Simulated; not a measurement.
### Question
Each is relaxed and computed with DFT-PBE with PAW potentials. Which is the only metal?
A. Ge2Pd, fluorite or antifluorite type
B. GeS, P4/nmm (Ge on 2c, S on 2a)
C. GeSe, relaxed from a wurtzite start (free to shift along c)
D. GeS2, R-3m (Ge on 3a, S on 6c)

### Answer
A, Ge2Pd, fluorite or antifluorite type. Ge2Pd: metal; GeS2: gap 0.67 eV (indirect); GeS: gap 0.53 eV (indirect); GeSe: gap 0.91 eV (indirect). Constructed cells (a structure type filled with these elements, in neither database checked): Ge2Pd, fluorite or antifluorite type; GeS2, R-3m (Ge on 3a, S on 6c); GeS, P4/nmm (Ge on 2c, S on 2a); GeSe, wurtzite. Not the usual ambient phase: GeSe, wurtzite. Wurtzite names only the start of GeSe: with ten valence electrons per pair, two more than four-fold bonding takes, its gap points to atoms shifted along c towards three-fold coordination, with a lone pair on Ge. Weakly bound layers, chains or molecules computed without a dispersion correction, so cells and soft constants are ill determined: GeS2, R-3m (Ge on 3a, S on 6c); GeS, P4/nmm (Ge on 2c, S on 2a). All cells were relaxed under the symmetry of their starts (and spin orders); stability against distortions was not tested throughout. Rows with no word on spin ran without spin polarisation. Spin–orbit coupling is left out wherever it is not named.

Potentials: the later of the program's two PAW sets.
